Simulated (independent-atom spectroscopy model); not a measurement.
Simulated for a thin foil from relativistic binary-encounter-Bethe cross sections with tabulated yields, Coster-Kronig feeding and branching; no absorption or detector response. Only a fixed set of main lines is modelled (Kα, Kβ; from Sc Lℓ, Lη, Lα, Lβ1-4,6,15, Lγ1-3; from Gd Mα and Mβ, which are rough), and Siegbahn partners within 80 eV are merged at their weighted mean. Lines under 0.5 % are left out. Conditions: 60 keV beam, spectrum up to 10 keV.

**Question.** Every element of the compound shows at least one peak. Which elements are present, and in what ratio?

| energy (keV) | relative intensity |
| --- | --- |
| 0.525 | 100.0 |
| 0.677 | 28.0 |
| 1.041 | 33.3 |
| 1.254 | 35.7 |
| 2.307 | 41.0 |
| 2.464 | 2.5 |

In this model the signal per atom, relative to the largest, is 0.610 for the peak at 0.525, 0.683 for the peak at 0.677, 0.813 for the peak at 1.041, 0.871 for the peak at 1.254, 1.00 for the peak at 2.307.

**Answer.** NaMgSO₄F. Assignments: 0.525 O Kα1,2, 0.677 F Kα1,2, 1.041 Na Kα1,2, 1.254 Mg Kα1,2, 2.307 S Kα1,2, 2.464 S Kβ1,3. Intensity over signal per atom gives O 100.0/0.610 ≈ 160, F 28.0/0.683 ≈ 41, Na 33.3/0.813 ≈ 41, Mg 35.7/0.871 ≈ 41, S 41.0/1.00 ≈ 41, in the ratio 4 : 1 : 1 : 1 : 1.
